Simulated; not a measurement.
An input:

Input:
```yaml
crystal:
  lattice:
    - [3.3306180657, 0.0, 0.0]
    - [-1.6653090329, 2.8843998552, 0.0]
    - [0.0, 0.0, 5.1938524583]
  atoms:
    - { symbol: Sc, position: [0.3333333333, 0.6666666667, 0.75] }
    - { symbol: Sc, position: [0.6666666667, 0.3333333333, 0.25] }
kpoints:
  mp_grid: { grid: [14, 14, 8] }
  band_path:
    path:
      - [[0.0, 0.0, 0.0], [0.5, 0.0, 0.0], [0.3333333333, 0.3333333333, 0.0], [0.0, 0.0, 0.0], [0.0, 0.0, 0.5], [0.5, 0.0, 0.5], [0.3333333333, 0.3333333333, 0.5], [0.0, 0.0, 0.5]]  # Γ-M-K-Γ-A-L-H-A
      - [[0.5, 0.0, 0.5], [0.5, 0.0, 0.0]]  # L-M
      - [[0.3333333333, 0.3333333333, 0.5], [0.3333333333, 0.3333333333, 0.0]]  # H-K
    npoints: 12
hamiltonian:
  xc: r2scan
  pseudopotentials: { paw: { folder: ./paw }, kind: paw }
scf:
  n_extra_bands: 8
  convergence: { dr2_threshold: 0.0000000001 }
  occupations: { method: gaussian, width: 0.1 }
checkpoint: { write: metal.run }
output:
  forces: true
  stress: true
  eigenvalues: true
  cutoff_correction: 700 eV
  dos:
    e_range: [-15.0, 12.0]
    de: 0.05
    nscf_kmesh: { grid: [21, 21, 12] }
    projected: { site_lists: { cell: [Sc] } }
```

### Question
How many symmetry operations and irreducible k-points will the run report?

### Answer
24 operations, 120 of 1568 k-points.

### Question
With a cutoff of 500 eV, how many plane waves at Γ?

### Answer
1243.

It took very roughly 30 core-seconds on shared server cores.

Space group P6_3/mmc (hcp (Mg type)). The r²SCAN relaxation kept the symmetry of its start. No spin polarisation was allowed.

Potentials: the earlier of the program's two PAW sets. The files were generated under PBE; for other functionals the program regenerates the frozen cores, and for LDA and PBEsol the local potential too.

The program is a plane-wave DFT code.
